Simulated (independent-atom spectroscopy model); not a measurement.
Calculated: angle-resolved photoelectron peak ratio of a uniform film on a substrate, with effective attenuation lengths from TPP-2M inelastic mean free paths (nominal band gaps) corrected for elastic scattering by the single-scattering albedo, Dirac-Hartree-Slater cross sections, magic-angle geometry in the dipole approximation. Angles are from the surface normal. Film Be (1.72 g/cm³) on MgO (3.58 g/cm³), photon energy 1253.6 eV, peaks Be 1s (film) and O 1s (substrate).

Attenuation lengths: 2.66 nm for the film peak in the film, 1.83 nm for the substrate peak in the film and 1.59 nm in the substrate.

**Question.** The model is R = R∞·[1 − exp(−d/(L_f cos θ))]/exp(−d/(L_s cos θ)), with L_f and L_s the lengths of the film and substrate peaks in the film, and R∞ = 0.2511 the ratio of the two bulk signals. How thick is the film?

```
emission angle (°)  film/substrate ratio
                 0                0.0592
                10                0.0603
                20                0.0638
                30                0.0704
                40                0.0820
                45                0.0907
                50                 0.102
                55                 0.119
```

**Answer.** d = 0.52 nm. At normal emission 1 − exp(−d/L_f) = 0.177 and exp(−d/L_s) = 0.752, which gives R ≈ 0.0592.
